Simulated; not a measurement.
**Bi2Te2Pb5S6 — ²⁰⁹Bi NMR of the central transition**

Cell: a COD entry (perhaps calculated rather than measured) whose atoms were relaxed with PBE, the cell held.

Space group P-3m1 (No. 164); a = 4.2428, c = 27.3112 Å, γ = 120.00°.

| site | Wyckoff | site symmetry | x | y | z |
| --- | --- | --- | --- | --- | --- |
| Bi | 2c | 3m. | 0.0000 | 0.0000 | 0.1219 |
| Te | 2d | 3m. | 0.3333 | 0.6667 | 0.9441 |
| Pb5 | 2d | 3m. | 0.3333 | 0.6667 | 0.7513 |
| Pb7 | 2d | 3m. | 0.3333 | 0.6667 | 0.3744 |
| Pb9 | 1b | -3m. | 0.0000 | 0.0000 | 0.5000 |
| S10 | 2d | 3m. | 0.3333 | 0.6667 | 0.1863 |
| S12 | 2c | 3m. | 0.0000 | 0.0000 | 0.3117 |
| S14 | 2d | 3m. | 0.3333 | 0.6667 | 0.5628 |

One atom of each set is listed.

The numbers come from a DFT calculation (PBE, plane waves and PAW, scalar-relativistic, 420 eV cutoff, Γ-centred 8×8×1 k-points, Fermi–Dirac smearing 0.02 eV).

²⁰⁹Bi has I = 9/2 and Q = -516.0 mb (Pyykkö 2018); at 14.1 T its Larmor frequency is ν₀ = 98.2 MHz (from the bare nuclear moment; shielding lowers the observed one by a per cent or two). Only the quadrupole interaction is simulated: positions count from each site's isotropic chemical shift, and J coupling is left out, as are shift anisotropy and dipolar coupling, which fast spinning averages.

Simulated pattern of one Bi site (fast magic-angle spinning, Gaussian broadening 0.06 kHz):

offset (kHz), height and a bar:
```
   -1.689          0 
   -1.623          4 #
   -1.556          6 ##
   -1.489          6 ##
   -1.423          6 ##
   -1.356          6 ##
   -1.289          7 ##
   -1.223          7 ##
   -1.156          7 ##
   -1.089         11 ###
   -1.023         75 ######################
   -0.956         74 ######################
   -0.889         53 ################
   -0.823         47 ##############
   -0.756         44 #############
   -0.689         43 #############
   -0.623         43 #############
   -0.556         44 #############
   -0.490         47 ##############
   -0.423         53 ################
   -0.356         64 ###################
   -0.290        100 ##############################
   -0.223         81 ########################
   -0.156          2 #
```

(1) Which |C_Q| and η does the pattern imply?

## Answers

(1) The pattern spans 1.40 kHz before broadening and its centre of gravity is at -0.653 kHz, which fixes P_Q; the places of the horns and steps fix η. That gives P_Q = 6.79 MHz, |C_Q| = 6.79 MHz and η = 0.00. The sign of C_Q can't be read from the pattern.

An axis of threefold or higher order runs through Bi, so V_zz lies along it and η is zero.

Spin–orbit coupling is left out, which by the program's warning shifts gradients at and beside heavy atoms such as Bi by some per cent, and by up to a factor of two. Newer work puts Q(²⁰⁹Bi) near −420 mb, which would lower these couplings by about a fifth. With a gap of 0.8 eV on this mesh, small gradients can still move by 0.1 × 10²¹ V/m² or more as the k-mesh gets denser.

The relaxation (3 steps) took 2.9 min of wall time (2.9 min of CPU time) and 0.91 GiB at its peak, on 1 thread of Arm Neoverse N1 (aarch64; 36 cores open to the job, memory cap 3.0 GiB, no GPU), a shared host with a load of 0.9 a core.
